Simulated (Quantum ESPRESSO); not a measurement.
```
CELL_PARAMETERS angstrom
     -4.45849     4.45849     4.45849
      4.45849    -4.45849     4.45849
      4.45849     4.45849    -4.45849
ATOMIC_POSITIONS crystal
  Si 0.50000 0.75000 0.25000
  Si 0.25000 0.50000 0.75000
  Si 0.50000 0.25000 0.75000
  Si 0.75000 0.50000 0.25000
  Si 0.75000 0.25000 0.50000
  Si 0.25000 0.75000 0.50000
  O  0.66264 0.36836 0.00000
  O  0.63164 0.63164 0.29428
  O  0.36836 0.66264 0.00000
  O  0.33736 0.33736 0.70572
  O  0.00000 0.66264 0.36836
  O  0.29428 0.63164 0.63164
  O  0.00000 0.36836 0.66264
  O  0.70572 0.33736 0.33736
  O  0.36836 0.00000 0.66264
  O  0.63164 0.29428 0.63164
  O  0.66264 0.00000 0.36836
  O  0.33736 0.70572 0.33736
```
The geometry is a computed Materials Project entry, not a measured one. It is SiO2 in I-43m; whether this form has been observed was not checked. Stability against distortions was not tested.

With PBE (a modified build of Quantum ESPRESSO; gradients by PAW reconstruction on its ground state; JTH PAW datasets, 22.5 Ha):

```csv
quantity,PBE
Vzz O (a.u.),0.982
```

Cores are frozen. Against all-electron runs on small test molecules, this scheme's |Vzz| missed by −6 % on Si, −2 to +6 % on O.

**Question.** What does the LDA, on its own JTH datasets and the same geometry, give?

**Answer.** 
| quantity | LDA | LDA − PBE |
|---|---|---|
| Vzz O (a.u.) | 0.956 | -0.026 |
